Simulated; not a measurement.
With PBE in a plane-wave PAW code, InP in the wurtzite structure (P6_3mc) relaxes to a = 4.207 Å, c = 6.902 Å. In has 4 nearest neighbours from 2.58 Å (tetrahedral); P has 4 nearest neighbours from 2.58 Å (tetrahedral). Its formation energy from the elements is -0.24 eV/atom, with no fitted shifts.

It is gapped at this level: 0.50 eV (direct). The valence maximum lies at Γ and the conduction minimum at Γ. The electron mass is 0.042, 0.044, 0.044 mₑ (principal values).

An equation-of-state fit gives a bulk modulus of 59.2 GPa.

The first step of the workflow began from a Materials Project structure, measured or hypothetical; the Crystallography Open Database copy checked does not list it. It is not the phase usual at ambient conditions (space group No. 216). The PBE relaxation kept the symmetry of its start; its stability against distortions is not shown here. The references are the lowest solids computed at this level, not always the standard phases. Spin–orbit coupling is left out wherever it is not named.

Potentials: the later of the program's two PAW sets.
